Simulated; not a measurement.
Values for one crystal, relaxed and computed with r²SCAN (plane waves, PAW); other levels are named.

```yaml
volume_per_atom: 13.39 Å³
electronic_character: metallic (no gap)
Density of states at the Fermi level: 0.43 states/eV per atom (mean over ±0.08 eV)
Formation energy from the elements (no fitted shifts): -0.73 eV/atom
```

Pick the material that matches.
(A) ScCo2Si2, I4/mmm (Sc on 2a, Co on 4d, Si on 4e)
(B) SiC, CsCl type
(C) SiGe, P4/nmm (Ge on 2c, Si on 2a)
(D) PrH3, I4/mmm (Pr on 2a, H on 4d, H on 2b)

A, ScCo2Si2, I4/mmm (Sc on 2a, Co on 4d, Si on 4e)

The workflow started from a Materials Project entry (that database holds measured and hypothetical structures alike); the Crystallography Open Database copy checked does not list it. Whether it is the stable phase at ambient conditions was not checked. The cell was relaxed with r²SCAN under the symmetry of its start; its stability against distortions is not shown here. No spin polarisation was allowed. The references are the lowest solids computed at this level, not always the standard phases.

Potentials: the later of the program's two PAW sets.
